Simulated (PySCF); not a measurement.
A molecule has these computed properties:

| Property | Value |
|---|---|
| highest occupied level (PBE0/def2-TZVP, PySCF; gas phase, geometry ωB97X-D3(BJ)/def2-SVP) | -11.51 eV |
| mean static polarisability (PBE0/def2-TZVP, PySCF; gas phase, geometry ωB97X-D3(BJ)/def2-SVP) | 31.7 bohr³ |
| orbital gap (PBE0/def2-TZVP, PySCF; gas phase, geometry ωB97X-D3(BJ)/def2-SVP) | 7.56 eV |
| highest occupied level (PBE/def2-TZVP, PySCF; gas phase, geometry ωB97X-D3(BJ)/def2-SVP) | -9.61 eV |
| mean static polarisability (PBE/def2-TZVP, PySCF; gas phase, geometry ωB97X-D3(BJ)/def2-SVP) | 33.3 bohr³ |
| orbital gap (PBE/def2-TZVP, PySCF; gas phase, geometry ωB97X-D3(BJ)/def2-SVP) | 4.85 eV |
| dipole moment (PBE0/def2-TZVP, PySCF; gas phase, geometry ωB97X-D3(BJ)/def2-SVP) | 0.24 D |
| dipole moment (PBE/def2-TZVP, PySCF; gas phase, geometry ωB97X-D3(BJ)/def2-SVP) | 0.36 D |

**Question.** To which candidate do these values belong?
(A) F3OV (SMILES [O]=[V]([F])([F])[F])
(B) C4H7FO (SMILES CC1(F)COC1)
(C) C4H6O2Si (SMILES Oc1ccoc1[SiH3])
(D) CH6OSi2 (SMILES C1O[SiH2][SiH2]1)

**Answer.** A, F3OV (SMILES [O]=[V]([F])([F])[F]). The others differ: C4H6O2Si (SMILES Oc1ccoc1[SiH3]) has highest occupied level -5.25 eV (PBE/def2-TZVP, PySCF; gas phase, geometry r2SCAN-D4/def2-SVP) and orbital gap 4.11 eV (PBE/def2-TZVP, PySCF; gas phase, geometry r2SCAN-D4/def2-SVP); CH6OSi2 (SMILES C1O[SiH2][SiH2]1) has dipole moment 1.15 D (PBE/def2-TZVP, PySCF; gas phase, geometry TPSSh-D3(BJ)/def2-SVP) and mean static polarisability 71.0 bohr³ (PBE/def2-TZVP, PySCF; gas phase, geometry TPSSh-D3(BJ)/def2-SVP); C4H7FO (SMILES CC1(F)COC1) has dipole moment 1.36 D (PBE/def2-TZVP, PySCF; gas phase, geometry PBE0-D3(BJ)/def2-SVP) and highest occupied level -5.95 eV (PBE/def2-TZVP, PySCF; gas phase, geometry PBE0-D3(BJ)/def2-SVP).
